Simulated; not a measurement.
ZnO (rock salt, Fm-3m), a = 4.2649 Å, b = 4.2649 Å, c = 4.2649 Å, α = 90.00°, β = 90.00°, γ = 90.00°; the cell used has 2 atoms.

This is the PBEsol-relaxed structure.

Task: All from the unnamed program at the PBEsol level (PAW), unless another level is named. Estimate the static dielectric constant ε0 (ions relaxed, cell fixed).

Result: 26.8.

Task: And the Born charges (a third of the trace)?

Result: Zn +2.41, O -2.41 e.

Task: And the electronic dielectric constant ε∞ (DFPT)?

Result: 5.45.

This is a known high-pressure phase of the composition, computed here at zero pressure and temperature. The PBEsol relaxation kept the symmetry of its start; phonons on a q-mesh show no instability.

Potentials: the later of the program's two PAW sets.
